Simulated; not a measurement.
Molecular dynamics on a 1×1×1 supercell (3 atoms) of Na₂Te (antifluorite), relaxed with r2SCAN. Forces come from PBEsol: Langevin thermostat and barostat (NPT), 800 K, steps of 3 fs. Computed, non-magnetic; the trajectory is short and the cell small, so nothing here is a converged average.

```yaml
crystal:
  lattice:
    - [0.0, 3.6390806182, 3.6390806182]
    - [3.6390806182, 0.0, 3.6390806182]
    - [3.6390806182, 3.6390806182, 0.0]
  atoms:
    - { symbol: Te, position: [0.0, 0.0, 0.0] }
    - { symbol: Na, position: [0.25, 0.25, 0.25] }
    - { symbol: Na, position: [0.75, 0.75, 0.75] }
kpoints:
  mp_grid: { grid: [4, 4, 4] }
hamiltonian:
  xc: pbesol
scf:
  occupations: { method: fermi_dirac, width: 0.069 }
md:
  ensemble: npt_langevin
  temperature: 800
  timestep: 3.0
  n_steps: 30
  initial_velocities: maxwell_boltzmann
  seed: 2829
```

Run as `dft run input.yaml --threads 4 --pin off --max-ram 3686MiB --backend cpu --events-out ev --progress --plain --runs-dir out`. Wall time 77 s on 4 threads of Arm Neoverse N1, on a shared host, load about 0.9 per core; peak host memory 0.55 GiB.

Task: How do temperature and energy develop?

Result: The temperature starts at 533 K, is lowest at step 20 (134 K, 60 fs) and ends at 924 K. The atoms start on their lattice sites with kinetic energy alone, so much of it first passes into potential energy. The first value is 2/3 of the setting, since velocities are drawn without the motion of the centre of mass and T is counted over all atoms.
```csv
step,t (fs),T (K),free energy F from step 0 (meV/atom),kinetic energy (meV/atom),pressure (GPa),volume (Å³/atom),largest force (eV/Å)
0,0,533,0.0,68.9,0.00,32.13,0.00
1,3,594,0.4,76.8,0.03,32.13,0.06
2,6,526,1.8,68.0,0.02,32.13,0.12
3,9,392,3.8,50.7,0.00,32.12,0.18
4,12,339,6.2,43.8,0.02,32.10,0.23
5,15,236,8.5,30.5,0.02,32.09,0.28
6,18,333,10.9,43.1,0.09,32.11,0.32
7,21,316,13.6,40.9,0.11,32.13,0.36
8,24,519,17.0,67.1,0.24,32.14,0.41
9,27,663,21.8,85.7,0.37,32.14,0.48
10,30,537,27.2,69.4,0.39,32.15,0.55
11,33,583,32.4,75.4,0.50,32.14,0.62
12,36,439,37.4,56.8,0.53,32.11,0.69
13,39,353,42.3,45.6,0.59,32.08,0.74
14,42,188,47.0,24.3,0.60,32.05,0.80
15,45,143,51.2,18.5,0.65,32.04,0.85
16,48,281,55.9,36.4,0.80,32.01,0.90
17,51,301,61.2,38.9,0.92,31.94,0.97
18,54,256,66.4,33.1,1.02,31.87,1.03
19,57,166,70.5,21.5,1.08,31.80,1.09
20,60,134,71.8,17.4,1.13,31.72,1.11
21,63,168,70.5,21.7,1.17,31.66,1.11
22,66,246,66.9,31.7,1.18,31.61,1.08
23,69,289,61.5,37.3,1.16,31.56,1.03
24,72,436,54.8,56.3,1.16,31.51,0.96
25,75,477,47.6,61.7,1.12,31.44,0.89
26,78,501,40.7,64.8,1.09,31.35,0.81
27,81,588,33.9,76.0,1.10,31.24,0.73
28,84,740,27.5,95.7,1.14,31.15,0.65
29,87,801,22.2,103.5,1.16,31.05,0.57
30,90,924,18.5,119.5,1.21,30.98,0.51
```

Positions (Å) and forces (eV/Å) at step 30:
```
cell (Å): 0.000 3.595 3.595; 3.595 0.000 3.595; 3.595 3.595 0.000
Te   0.052  -0.005   0.052    -0.345  -0.269   0.272
Na   1.714   1.693   1.910     0.166   0.115   0.016
Na   5.337   5.316   5.604     0.178   0.154  -0.287
```
